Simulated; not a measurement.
An input:

Input:
```yaml
crystal:
  lattice:
    - [-2.54368, 2.54368, 1.38786]
    - [2.54368, -2.54368, 1.38786]
    - [2.54368, 2.54368, -1.38786]
  atoms:
    - { symbol: Ag, position: [0.0, 0.0, 0.0] }
    - { symbol: Ag, position: [0.75, 0.25, 0.5] }
kpoints:
  mp_grid: { grid: [13, 13, 13] }
basis: { xc_grid: 2 }
hamiltonian:
  xc: pbesol
  pseudopotentials: { kind: paw }
scf:
  occupations: { method: gaussian, width: 0.1 }
relax:
  f_tol: 0.02
  max_steps: 150
  cell: {}
output: { eigenvalues: true }
```

### Question
How many symmetry operations and irreducible k-points will the run report?

### Answer
16 operations, 196 of 2197 k-points.

### Question
With a cutoff of 420 eV, how many plane waves at Γ?

### Answer
725.

It took very roughly 40 core-seconds on shared server cores.

Space group I4_1/amd (β-Sn type). The start of the workflow was typed in or built on a structure type; neither database checked (COD, Materials Project) lists it. It is not the phase usual at ambient conditions (space group No. 225). The cell was relaxed with PBEsol under the symmetry of its start; its stability against distortions is not shown here. No spin polarisation was allowed.

Potentials: the later of the program's two PAW sets.

The program is a plane-wave DFT code.
